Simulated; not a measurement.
In DFT-PBE with PAW potentials, MgTi3N3O in the tetragonal phase (P4/mmm; Pearson symbol tP8) relaxes to a = 2.991 Å, c = 8.656 Å. N on 2h has 6 nearest neighbours from 2.12 Å (octahedral); Ti on 1c has 6 nearest neighbours from 2.11 Å (octahedral); N on 1a has 6 nearest neighbours from 2.03 Å (octahedral). Against the elements it lies at -1.89 eV/atom, with no fitted shifts.

Electronic character: metallic (no gap). The magnetic state found is non-magnetic (starting moments vanished).

An equation-of-state fit gives a bulk modulus of 2160 kbar.

The start of the workflow was typed in or built on a structure type; neither database checked (COD, Materials Project) lists it. Whether it is the stable phase at ambient conditions was not checked. The PBE relaxation kept the symmetry of its start; its stability against distortions is not shown here. The workflow began spin-polarised and lost its moments. The compound may be a true metal, but semilocal functionals without U, or a wrong spin order, can also close a gap. The references are the lowest solids computed at this level, not always the standard phases (solids in place of the gases).

Potentials: the earlier of the program's two PAW sets.
